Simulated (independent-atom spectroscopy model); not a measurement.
# Angle-resolved photoemission from 2.4 nm MgF₂ on Si

Calculated: angle-resolved photoelectron peak ratio of a uniform film on a substrate, with effective attenuation lengths from TPP-2M inelastic mean free paths (nominal band gaps) corrected for elastic scattering by the single-scattering albedo, Dirac-Hartree-Slater cross sections, magic-angle geometry in the dipole approximation. Angles are from the surface normal. Film MgF₂ (2.96 g/cm³) on Si (2.33 g/cm³), photon energy 5414.7 eV, peaks Mg 1s (film) and Si 1s (substrate).

Attenuation lengths: 8.93 nm for the film peak in the film, 7.90 nm for the substrate peak in the film and 6.42 nm in the substrate.

The ratio is R = R∞·[1 − exp(−d/(L_f cos θ))]/exp(−d/(L_s cos θ)), with L_f and L_s the first two lengths and R∞ = 0.4461 the ratio of the bulk signals, which holds the third.

```
emission angle (°)  film/substrate ratio
                 0                 0.142
                10                 0.145
                20                 0.153
                30                 0.169
                40                 0.196
                45                 0.217
                50                 0.245
                55                 0.283
```
